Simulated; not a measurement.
# Pa₂Ge in the antifluorite structure

Computed with an electronic-structure code (plane waves, PAW, 420 eV cutoff): PBE, scalar-relativistic, collinear spin, 10×10×10 k-mesh, Gaussian smearing of 0.05 eV. The datasets are the program's generated set soft_2.

```
CELL_PARAMETERS angstrom
0.00000 3.38122 3.38122
3.38122 0.00000 3.38122
3.38122 3.38122 0.00000
ATOMIC_POSITIONS crystal
Pa 0.25000 0.25000 0.25000
Pa 0.75000 0.75000 0.75000
Ge 0.00000 0.00000 0.00000
```

The structure was built from a prototype; whether the compound forms in it isn't claimed.

Magnetic state: weakly polarised, site spin moments Pa 0.05 μB.

The run above is the reference. The same cell was run again with other input settings; several of them aren't fit for production, so the rows show the settings' effect and aren't properties of the material.

| keys changed | outcome | ΔE (meV/atom) | P (GPa) | gap on the mesh (eV) | cell moment (μB) | largest force component (eV/Å) | SCF iterations | rough core-seconds | new warnings |
| --- | --- | --- | --- | --- | --- | --- | --- | --- | --- |
| none (reference) | converged | 0.0 | -0.1 | metal | 0.16 | 0.000 | – | – | – |
| scf.mixing.preconditioner: "kerker_dos" | converged | 0.0 | -0.1 | metal | 0.16 | 0.000 | 27 | 40 | seeded moment not kept |
| basis.xc_grid: 2; scf.lower_state_search: "standard" | converged | 0.0 | -0.1 | metal | 0.16 | 0.000 | 21 | 28 | seeded moment not kept |

ΔE is the energy with the smearing extrapolated to zero. It is left out where the change alters the Hamiltonian or the spin treatment. The varied runs start from atomic densities (corrected by the program's trained start where that serves), with the default search for lower states unless a row changes it.

Task: What happens with these changes: scf.occupations.width: 0.05 → null; scf.occupations.method: "gaussian" → "tetrahedron"; kpoints.mp_grid.grid: [10, 10, 10] → [8, 8, 8]?

Result: outcome converged, ΔE (meV/atom) 1.8, P (GPa) 0.1, gap on the mesh (eV) metal, cell moment (μB) 1.05, largest force component (eV/Å) 0.000, SCF iterations 24, rough core-seconds 20, new warnings band table not solved further; tetrahedron derivatives may miss energy slope.

Changing scf.mixing.preconditioner only steers the path to self-consistency, so the energy stays within 0.5 meV/atom.

4 further runs (cut off, refused for memory, with changed atoms or starts, or in doubt) are left out.

Of the reference: For elements this heavy, spin–orbit coupling would shift levels and gaps; it isn't included here. The run wasn't fully tested for a lower electronic state. Site moments are of spin, integrated over atomic spheres.

Hardware used for the timed runs behind this: 2 threads of Intel Xeon Platinum 8375C (Ice Lake). The hosts were shared, and the program was a development build.
